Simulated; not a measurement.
Q: AlBPd3 (cubic perovskite, space group No. 221) is relaxed with DFT-r²SCAN with PAW potentials. What lattice parameters of the conventional cell result?

A: a = 4.123 Å.

Q: Is it a metal or does it have a gap at this level?

A: No gap at this level.

Space group Pm-3m (cubic perovskite). The start of the workflow was typed in or built on a structure type; neither database checked (COD, Materials Project) lists it. Whether it is the stable phase at ambient conditions was not checked. Symmetry was held in the r²SCAN relaxation; its stability against distortions is not shown here. The run is not spin-polarised. Scalar-relativistic: spin–orbit coupling is off unless named, which matters more the heavier the elements.

Potentials: the earlier of the program's two PAW sets. The files were generated under PBE; for other functionals the program regenerates the frozen cores, and for LDA and PBEsol the local potential too.
